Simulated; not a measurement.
Electronic bands of the AcSe (1 0 0) slab, simulated with the program.

Miller indices refer to the conventional cell of Pm-3m (No. 221), a = 3.846 Å, b = 3.846 Å, c = 3.846 Å, α = 90.00°, β = 90.00°, γ = 90.00°.

The slab has 7 planes, was cut to end in Se at the top (+c) and Se at the bottom, and its atoms stand where a relaxation without spin-orbit coupling left them. Listed are levels within 1.2 eV of the Fermi level, the 22 nearest at most. Weights are Löwdin projections on the datasets' atomic orbitals, as shares of the full norm: they are low for levels that spill into the vacuum or into shells that a dataset lacks. Two planes next to each face count as outer, 4 of 7 in all, so a level spread evenly over the slab has a weight near 0.57.

```xyz
7
Lattice="3.8463 0.0000 0.0000 0.0000 3.8463 0.0000 0.0000 0.0000 26.5388" Properties=species:S:1:pos:R:3 pbc="T T T"
Se    1.9231    1.9231    7.6576
Ac    0.0000    0.0000    9.0503
Se    1.9231    1.9231   11.3988
Ac    0.0000    0.0000   13.2694
Se    1.9231    1.9231   15.1400
Ac    0.0000    0.0000   17.4886
Se    1.9231    1.9231   18.8813
```

Level of theory: DFT PBE, scalar-relativistic, plane waves, PAW.

Cutoff 600 eV; k points 9×9×1 on the computed 7-atom cell (Γ-centred); Gaussian smearing, width 0.10 eV; no spin polarisation. A dipole correction removes the field between periodic images along c.

Run with
```bash
dft run input.yaml --threads 2 --pin off --max-ram 4096MiB --backend cpu --events-out ev --progress --plain --runs-dir out
```

8.4 min on 2 threads of Arm Neoverse N1 (shared host), peak memory 2.6 GiB

Levels at X (0.500, 0.000), in eV from the Fermi level, with weights (averaged over levels within 1.5 meV, which needn't be degenerate by symmetry):
| level | outer two planes of both faces | f orbitals |
| --- | --- | --- |
| -0.287 | 0.12 | 0.01 |
| 0.565 | 0.94 | 0.06 |
| 0.707 | 0.98 | 0.04 |

Levels at Γ (0.000, 0.000), in eV from the Fermi level, with weights (averaged over levels within 1.5 meV, which needn't be degenerate by symmetry):
```tsv
level	outer two planes of both faces	f orbitals
-1.049	0.32	0.00
-0.773	0.98	0.01
-0.607	0.68	0.01
0.264	0.28	0.05
```

Levels at M (0.500, 0.500), in eV from the Fermi level, with weights (averaged over levels within 1.5 meV, which needn't be degenerate by symmetry):
| level | outer two planes of both faces | f orbitals |
| --- | --- | --- |
| -0.114 | 0.40 | 0.03 |

Bands cross the Fermi level. With 7 planes the outer ones are most of the slab, so weights don't single out surface states. The work function of the top face is 4.88 eV. In a slab this thin the states of the two faces can couple and split. Spin-orbit coupling is left out, which matters for the bands of heavy elements. Spin polarisation was left out, and a magnetic state may lie lower. Empty f levels come out too low without a Hubbard U and can form the conduction band's edge or flat bands above it. The CsCl structure is a prototype's; whether AcSe takes it wasn't checked.
